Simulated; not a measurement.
Al3Ru2 in space group I4/mmm (No. 139; Al on 2a, Al on 4e, Ru on 4e) at seven volumes, PBEsol (plane waves, PAW), shape and atoms relaxed at each. One row is withheld.

```csv
V (Å³/atom),P (GPa)
12.249,22.09
12.653,13.49
13.057,6.19
13.461,0.00
13.864,?
14.268,-9.64
14.672,-13.30
```

Fit the shown pressures and predict the withheld one.

P = (3/2)B₀(x^(7/2) − x^(5/2))[1 + (3/4)(B′ − 4)(x − 1)] with x = (V₀/V)^(2/3). Least squares on the six rows gives V₀ = 13.462 Å³/atom, B₀ = 189 GPa, B′ = 4.58. At V = 13.864, x = 0.9806 and P = -5.20 GPa. The run itself gave -5.23 GPa.

The first step of the workflow began from a Materials Project structure, measured or hypothetical; the Crystallography Open Database copy checked does not list it. Whether it is the stable phase at ambient conditions was not checked. The cell was relaxed with PBEsol under the symmetry of its start; of distortions, only those at the zone centre were tested. The run is not spin-polarised.

Potentials: the later of the program's two PAW sets.
